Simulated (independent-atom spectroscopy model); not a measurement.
# X-ray fluorescence of SiO₂

Material: SiO₂, density 2.2 g/cm³ (nominal value). Calculated with the Sherman equation for a thick sample under monochromatic light: primary fluorescence only, ideal detector. Only a fixed set of main lines is modelled (Kα, Kβ; from Sc Lℓ, Lη, Lα, Lβ1-4,6,15, Lγ1-3; from Gd Mα and Mβ, which are rough), and Siegbahn partners within 80 eV are merged at their weighted mean. Lines under 1 keV or 0.3 % are left out.

Conditions: 8.048 keV photons, incidence 45°, take-off 45° from the surface.

| energy (keV) | assignment | relative intensity | depth (μm) |
| --- | --- | --- | --- |
| 1.740 | Si Kα1,2 | 100.0 | 4.3 |
| 1.836 | Si Kβ1,3 | 3.2 | 4.9 |

The depth is the 1/e sampling depth of each line in this geometry.

No peak is listed for O: its lines are not excited, lie outside the range or fall under the cut.
